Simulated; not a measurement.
Monolayer PtS₂ (1T, P-3m1 in the vacuum cell, 3 atoms) under equal strain ε along x and y, atoms relaxed, r²SCAN+D4 (plane waves, PAW). Strained cells keep size and symmetry, so buckling is not allowed; words on stability below refer to the unstrained layer.

```csv
ε (%),tension xx (N/m),gap on the k-mesh (eV)
-4,-5.47,1.87
-2,-2.61,2.07
0,0.00,2.08
2,?,?
4,4.37,1.78
```

Problem. Fit the shown tensions and predict the withheld one.

Solution. A parabola gives σ = -0.01 + 123.0ε + (-341)ε² N/m, whose slope estimates C11 + C12. At ε = 0.02 that is 2.31 N/m. The run itself gave 2.33 N/m.

Problem. Do the same for the gap, with a straight line.

Solution. E_g = 1.94 + (-1.71)ε eV gives 1.91 eV. The run gave 1.94 eV, but the closeness is luck: the shown gaps rise and then fall with ε, which no straight line can follow, and at ε = 0 the line gives 1.94 eV where the run gave 2.08 eV.

A layer that has been made, often on a substrate. Symmetry was held in the r²SCAN+D4 relaxation; whether a distortion lowers the energy is not shown. No spin polarisation was allowed. Scalar-relativistic: spin–orbit coupling is off unless named, which matters more the heavier the elements.

Potentials: the later of the program's two PAW sets.
